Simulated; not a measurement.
Here is the system:

GaAs:
```cif
data_As8Ga8
_chemical_formula_sum 'Ga8 As8'
_space_group_name_H-M_alt 'Pa-3'
_space_group_IT_number 205
_space_group_name_Hall '-P 2ac 2ab 3'
_cell_length_a 6.92750
_cell_length_b 6.92750
_cell_length_c 6.92750
_cell_angle_alpha 90.000
_cell_angle_beta 90.000
_cell_angle_gamma 90.000
loop_
_atom_site_label
_atom_site_type_symbol
_atom_site_symmetry_multiplicity
_atom_site_Wyckoff_symbol
_atom_site_fract_x
_atom_site_fract_y
_atom_site_fract_z
_atom_site_occupancy
Ga1 Ga 8 c 0.34205 0.34205 0.34205 1
As1 As 8 c 0.13997 0.13997 0.13997 1
```

This is the PBEsol-relaxed structure.

Question: All from PBEsol in a plane-wave PAW code, unless another level is named. Predict the Poisson's ratio.

Answer: 0.23.

Question: Next, the elastic constants (relaxed ions, GPa)?

Answer: C11 = 123, C12 = 39.0, C44 = 45.3.

The first step of the workflow began from a Materials Project structure, measured or hypothetical; the Crystallography Open Database copy checked does not list it. It is not the phase usual at ambient conditions (space group No. 216). The cell was relaxed with PBEsol under the symmetry of its start; whether a distortion lowers the energy is not shown. As this level gives no gap, shear constants depend on the k-mesh and smearing (Fermi–Dirac, 0.1 eV here).

Potentials: the earlier of the program's two PAW sets. The files were generated under PBE; for other functionals the program regenerates the frozen cores, and for LDA and PBEsol the local potential too.
